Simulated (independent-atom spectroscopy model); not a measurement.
**X-ray reflectivity of Al₂O₃ / CoSi₂ / ZrO₂ / Si**

Model calculation of the specular X-ray reflectivity by Parratt recursion with Névot-Croce roughness and Henke factors; no beam divergence or background; θ is the grazing angle of incidence, not 2θ. Photon energy 17479.3 eV; layers from the top.

| layer | density (g/cm³) | thickness (nm) | roughness of its top (nm) |
| --- | --- | --- | --- |
| Al₂O₃ | 3.53 | 14.7 | 0.22 |
| CoSi₂ | 4.84 | 3.37 | 0.9 |
| ZrO₂ | 5.39 | 26.3 | 0.61 |
| Si | 2.33 | substrate | 0.23 |

(θ (°), log₁₀ R): (0.060, 0.00), (0.070, 0.00), (0.080, 0.00), (0.090, 0.00), (0.100, 0.00), (0.110, 0.00), (0.120, -0.01), (0.130, -0.02), (0.140, -0.13), (0.150, -0.65), (0.160, -1.37), (0.170, -1.08), (0.180, -0.89), (0.190, -1.52), (0.200, -1.86), (0.210, -1.41), (0.220, -1.70), (0.230, -3.58), (0.240, -2.20), (0.250, -2.04), (0.260, -2.76), (0.270, -2.80), (0.280, -2.08), (0.290, -2.06), (0.300, -2.54), (0.310, -3.07), (0.320, -2.43), (0.330, -2.33), (0.340, -2.72), (0.350, -4.34), (0.360, -3.04), (0.370, -2.77), (0.380, -3.10), (0.390, -4.48), (0.400, -3.09), (0.410, -2.77), (0.420, -2.91), (0.430, -3.56), (0.440, -3.57), (0.450, -3.04), (0.460, -3.01), (0.470, -3.45), (0.480, -4.77), (0.490, -3.53), (0.500, -3.29), (0.510, -3.56), (0.520, -4.74), (0.530, -3.76), (0.540, -3.35), (0.550, -3.41), (0.560, -3.96), (0.570, -4.34), (0.580, -3.63), (0.590, -3.49), (0.600, -3.79), (0.610, -4.89), (0.620, -4.13), (0.630, -3.72), (0.640, -3.81), (0.650, -4.50)

The reflectivity stays below one half from 0.15° on. Away from its ends the grid shows 12 minima deeper than 0.02 in log₁₀ R, and log₁₀ R is -4.5 at 0.65°.
